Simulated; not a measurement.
Consider the following.

Ta2O5 (space group Pmmm)

```yaml
crystal:
  lattice:
    - [3.64920, 0.00000, 0.00000]
    - [0.00000, 7.67423, 0.00000]
    - [0.00000, 0.00000, 6.36506]
  atoms:
    - { symbol: Ta, position: [0.50000, 0.00000, 0.50000] }
    - { symbol: Ta, position: [0.50000, 0.50000, 0.50000] }
    - { symbol: Ta, position: [0.00000, 0.00000, 0.00000] }
    - { symbol: Ta, position: [0.00000, 0.50000, 0.00000] }
    - { symbol: O, position: [0.50000, 0.25000, 0.50000] }
    - { symbol: O, position: [0.50000, 0.75000, 0.50000] }
    - { symbol: O, position: [0.00000, 0.00000, 0.67905] }
    - { symbol: O, position: [0.00000, 0.50000, 0.67905] }
    - { symbol: O, position: [0.00000, 0.00000, 0.32095] }
    - { symbol: O, position: [0.00000, 0.50000, 0.32095] }
    - { symbol: O, position: [0.00000, 0.25000, 0.00000] }
    - { symbol: O, position: [0.00000, 0.75000, 0.00000] }
    - { symbol: O, position: [0.50000, 0.00000, 0.00000] }
    - { symbol: O, position: [0.50000, 0.50000, 0.00000] }
```

The atoms are displaced by Q × the pattern below (from a DFPT mode at Y = (0.0, 0.5, 0.0), largest move 1; Q in Å), at fixed cell. (q is in reciprocal vectors of the primitive cell; the cell shown is doubled to hold the pattern.)

```tsv
atom	x	y	z
Ta1	0.000	0.000	0.056
Ta2	0.000	0.000	-0.056
Ta3	0.000	0.000	0.059
Ta4	0.000	0.000	-0.059
O7	0.000	0.000	-0.164
O8	0.000	0.000	0.164
O9	0.000	0.000	-0.164
O10	0.000	0.000	0.164
O13	0.000	0.000	-1.000
O14	0.000	0.000	1.000
```

Atoms not listed stay in place.

Level of theory: LDA (plane waves to 420 eV, PAW, scalar-relativistic). k mesh 9×5×5 (Γ-centred), Fermi-Dirac smearing 0.05 eV. The energy includes the smearing's −TS. Spin-orbit coupling is left out, though Ta is heavy. Ta2O5 is run without spin polarisation. Ta2O5 was relaxed with its symmetry unable to fall. This structure of Ta2O5 comes from the Materials Project and wasn't matched to a measured cell, so whether it has been observed is unchecked. ΔE is measured from the undisplaced structure.

The scan covers Q from -0.660 to 0.660 Å in 13 points.

Q: Is this a single well or a double well?

A: A double well: the undisplaced structure is a maximum, with lower energies on both sides. The lowest computed points are the two ends of the scan, so the minima themselves aren't bracketed.

Q: Which space group does the distorted structure have?

A: Pmma (No. 51), lowered from Pmmm.

Q: What is the energy change at Q = 0.660 Å?

A: -1230 meV/cell.

(A displaced cell: forces are minus the slopes of the energy, force constants its curvatures, and phonons follow from these.)
